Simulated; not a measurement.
A distorted cell of NbN (rock salt):

```yaml
crystal:
  lattice:
    - [0.00000, 4.42125, 4.42125]
    - [2.21063, 2.21063, 4.42125]
    - [2.21063, 2.21063, 0.00000]
  atoms:
    - { symbol: N, position: [0.02970, 0.97030, 0.02970] }
    - { symbol: N, position: [0.47030, 0.02970, 0.97030] }
    - { symbol: Nb, position: [0.96890, 0.53110, 0.46890] }
    - { symbol: Nb, position: [0.53110, 0.46890, 0.53110] }
```

Level of theory: PBE (plane waves to 420 eV, PAW, scalar-relativistic). k mesh 18×18×18 (Γ-centred), Fermi-Dirac smearing 0.05 eV. Compression counts positive. With partly filled bands, energies and forces of such displacements shift with the k mesh and the smearing. NbN is run without spin polarisation. NbN was relaxed with its symmetry unable to fall. This is a high-temperature form of NbN.

### Question
What forces act on the atoms (eV/Å, Cartesian)?

### Answer
```csv
atom,Fx,Fy,Fz
N1,0.000,-0.104,0.000
N2,0.000,0.104,0.000
Nb3,0.000,0.178,0.000
Nb4,0.000,-0.178,0.000
```

### Question
What is the stress tensor (GPa)?

### Answer
```
   -2.8      0.0      0.0
    0.0      7.3      0.0
    0.0      0.0     -4.7
```
The pressure, a third of the trace, is 0.0 GPa.

(For displaced atoms, the force is minus the slope of the energy, and its curvature is a force constant, which sets phonon frequencies.)
